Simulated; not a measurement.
GaGe16Si15:
```yaml
crystal:
  lattice:
    - [5.61425, 7.93707, 0.00000]
    - [-5.61425, 7.93707, 0.00000]
    - [-5.61194, 0.00000, 7.93204]
  atoms:
    - { symbol: Ga, position: [0.24992, 0.75008, 0.24914] }
    - { symbol: Ge, position: [0.24968, 0.25078, 0.74961] }
    - { symbol: Ge, position: [0.75481, 0.24519, 0.25468] }
    - { symbol: Ge, position: [0.74922, 0.75032, 0.74961] }
    - { symbol: Ge, position: [0.49972, 0.50028, 0.00071] }
    - { symbol: Ge, position: [0.50138, 0.75478, 0.00127] }
    - { symbol: Ge, position: [0.49883, 0.24942, 0.49835] }
    - { symbol: Ge, position: [0.99832, 0.24970, 0.99872] }
    - { symbol: Ge, position: [0.00157, 0.74922, 0.50166] }
    - { symbol: Ge, position: [0.99927, 0.00073, 0.75085] }
    - { symbol: Ge, position: [0.00085, 0.49872, 0.25032] }
    - { symbol: Ge, position: [0.49867, 0.50133, 0.74491] }
    - { symbol: Ge, position: [0.50128, 0.99915, 0.25032] }
    - { symbol: Ge, position: [0.24522, 0.49862, 0.00127] }
    - { symbol: Ge, position: [0.25078, 0.99843, 0.50166] }
    - { symbol: Ge, position: [0.75030, 0.00168, 0.99872] }
    - { symbol: Ge, position: [0.75058, 0.50117, 0.49835] }
    - { symbol: Si, position: [0.49996, 0.99912, 0.49997] }
    - { symbol: Si, position: [0.00116, 0.99884, 0.00149] }
    - { symbol: Si, position: [0.00088, 0.50004, 0.49997] }
    - { symbol: Si, position: [0.24943, 0.50118, 0.25080] }
    - { symbol: Si, position: [0.24939, 0.00125, 0.75032] }
    - { symbol: Si, position: [0.75139, 0.99871, 0.25065] }
    - { symbol: Si, position: [0.74978, 0.50082, 0.74848] }
    - { symbol: Si, position: [0.24938, 0.24844, 0.00007] }
    - { symbol: Si, position: [0.24892, 0.75108, 0.49732] }
    - { symbol: Si, position: [0.75156, 0.75062, 0.00007] }
    - { symbol: Si, position: [0.74972, 0.25028, 0.50047] }
    - { symbol: Si, position: [0.99875, 0.75061, 0.75032] }
    - { symbol: Si, position: [0.00129, 0.24861, 0.25065] }
    - { symbol: Si, position: [0.49918, 0.25022, 0.74848] }
    - { symbol: Si, position: [0.49882, 0.75057, 0.25080] }
```

Relaxed with PBE. Special points in fractions of this cell's reciprocal vectors: Γ (0.000, 0.000, 0.000); A (0.000, 0.000, 0.500); I2 (0.499, 0.499, 0.500); I (-0.499, 0.501, 0.500); M2 (-0.500, 0.500, 0.500); Y (0.500, 0.500, 0.000); L2 (0.000, 0.500, 0.500); V2 (0.000, 0.500, 0.000).

Q: List the band energies nearest the Fermi level at these points for DFT-PBE with PAW potentials.

A: In eV from the Fermi level; about four levels below and three above (degenerate sets whole), none deeper than 8.9 eV; points with the same levels are listed once. The Fermi level is that of a 5×5×5 k-mesh with 0.05 eV Gaussian smearing, 6.78 eV on the program's scale; an 8×8×8 mesh puts it at 6.85 eV, so the levels closest to zero can change sides.

```csv
k,below,above
Γ,-0.99 -0.99 -0.74 -0.73 -0.70,0.44 0.45 0.47
A,-1.27 -1.06 -0.80 -0.01,0.20 1.55 1.69
I2,-0.90 -0.89 -0.64 -0.63 -0.58,1.00 1.10 1.12
Y,-1.20 -1.06 -0.88 -0.03,0.25 1.55 1.70
L2,-1.27 -1.21 -1.04 -0.86,0.02 0.18 1.59
V2,-1.23 -1.03 -0.88 -0.01,0.20 1.56 1.68
```

Space group Cm. The start of the workflow was typed in or built on a structure type; neither database checked (COD, Materials Project) lists it. Whether it is the stable phase at ambient conditions was not checked. The PBE relaxation kept the symmetry of its start; whether a distortion lowers the energy is not shown. Spin–orbit coupling is left out wherever it is not named.

Potentials: the later of the program's two PAW sets.
